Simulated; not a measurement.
The relaxed structure here is a generated cell of ScF3: the first start was made by placing the elements on the sites of a structure type, and the end was not matched to a known phase here, so it may be hypothetical.

A structure of ScF3 relaxed with PBEsol (plane waves to 420 eV, PAW, scalar-relativistic); single points at other levels follow on the same geometry (PAW; HSE06 at 420 eV on a 6×6×4 k-mesh; no spin-orbit coupling). Space group P-1 (No. 2).

```cif
data_F6Sc2
_chemical_formula_sum 'F6 Sc2'
_space_group_name_H-M_alt 'P 1'
_space_group_IT_number 1
_cell_length_a 4.08318
_cell_length_b 4.97118
_cell_length_c 5.33792
_cell_angle_alpha 77.695
_cell_angle_beta 73.422
_cell_angle_gamma 66.763
loop_
_space_group_symop_operation_xyz
  'x, y, z'
loop_
_atom_site_label
_atom_site_type_symbol
_atom_site_fract_x
_atom_site_fract_y
_atom_site_fract_z
_atom_site_occupancy
F1 F 0.27764 0.87490 0.60127 1
F2 F 0.00000 0.50000 0.50000 1
F3 F 0.00000 0.50000 0.00000 1
F4 F 0.33715 0.83309 0.08110 1
F5 F 0.66285 0.16691 0.91890 1
F6 F 0.72236 0.12510 0.39873 1
Sc1 Sc 0.74317 0.81291 0.74728 1
Sc2 Sc 0.25683 0.18709 0.25272 1
```

```csv
level,gap (eV),kind,conduction minimum
PBEsol,5.97,direct,T
HSE06,[?],–,[?]
```

Task: What belongs in the gaps?

Result: 
- HSE06, gap (eV): 8.49
- HSE06, conduction minimum: T

HSE06 gaps come from a coarse mesh plus a few chosen points, so they may be too large. No spin polarisation in the result.

It was reached from a disturbed copy of a Pm-3n (No. 223) cell (A15 (Cr3Si type)), against which it lies -0.509 eV/atom.
